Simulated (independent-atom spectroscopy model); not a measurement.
Model calculation of the refractive index n = 1 − δ + i β from Henke atomic scattering factors, independent atoms; the tables cover 30 eV to 30 keV.

The intended calculation: CdWO₄, density 7.998 g/cm³, photon energy 12398.4 eV.

Task: This was typed. What does the program do?

```yaml
formula: CdWO4
density: -7.998   # g/cm3
photon_energy: 12398.4   # eV
```

Result: It refuses the input: density must be positive. The density has a minus sign. The sound input gives δ = 8.908e-06 and β = 8.356e-07.
